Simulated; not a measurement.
Given:

B$_{6}$P:
```xyz
14
Lattice="2.9848 1.7233 3.9295 -2.9848 1.7233 3.9295 0.0000 -3.4466 3.9295" Properties=species:S:1:pos:R:3 pbc="T T T"
B     -1.5930     0.9197     4.2643
B      1.5930    -0.9197     7.5242
B      0.0000    -1.8395     4.2643
B      0.0000     1.8395     7.5242
B      1.5930     0.9197     4.2643
B     -1.5930    -0.9197     7.5242
B     -0.9342     0.5394     1.3860
B      0.9342    -0.5394    10.4024
B      0.0000    -1.0788     1.3860
B      0.0000     1.0788    10.4024
B      0.9342     0.5394     1.3860
B     -0.9342    -0.5394    10.4024
P      0.0000     0.0000     4.7749
P      0.0000     0.0000     7.0135
```

This is the PBEsol-relaxed structure. Cartesian axes are those of the cell as given.

Problem. All from DFT-PBEsol with PAW potentials, unless another level is named. Give the hole effective mass.

Solution. 0.36, 0.75, 7.2 mₑ (principal values).

Problem. Give the band gap.

Solution. 2.39 eV (smallest direct gap 2.42 eV).

Problem. Give the weight of the valence-edge state by species (Voronoi cells).

Solution. B 99 %.

Problem. Predict the valence-band maximum.

Solution. off the standard path, at k = (-0.010, -0.010, 0.245).

Problem. Predict the conduction-band minimum.

Solution. at L (3 equivalent valleys).

Space group R-3m. The workflow started from a Materials Project entry (that database holds measured and hypothetical structures alike); the Crystallography Open Database copy checked does not list it. Its standing as an ambient phase is unchecked. The cell was relaxed with PBEsol under the symmetry of its start; its stability against distortions is not shown here.

Potentials: the later of the program's two PAW sets.
